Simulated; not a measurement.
Each is relaxed and computed with plane-wave PAW r²SCAN. Which is the only one with a gap?
A) SiNi2, P6_3/mmc (Si on 2d, Ni on 2c, Ni on 2a)
B) BaNi2P2, I4/mmm (Ba on 2a, Ni on 4d, P on 4e)
C) Si2Ni, fluorite or antifluorite type
D) NiO, nearly rock salt

D, NiO, nearly rock salt. NiO: gap 2.37 eV (indirect); SiNi2: metal; Si2Ni: metal; BaNi2P2: metal. Spin orders computed, not proven ground states: NiO, nearly rock salt antiferromagnetic. Standing as an ambient phase not checked: SiNi2, P6_3/mmc (Si on 2d, Ni on 2c, Ni on 2a); BaNi2P2, I4/mmm (Ba on 2a, Ni on 4d, P on 4e). Began spin-polarised and lost the moments: Si2Ni, fluorite or antifluorite type. All cells were relaxed under the symmetry of their starts (and spin orders); stability against distortions was not tested throughout. Rows with no word on spin ran without spin polarisation. No Hubbard U is applied. Scalar-relativistic: spin–orbit coupling is off unless named, which matters more the heavier the elements.

Potentials: the later of the program's two PAW sets.
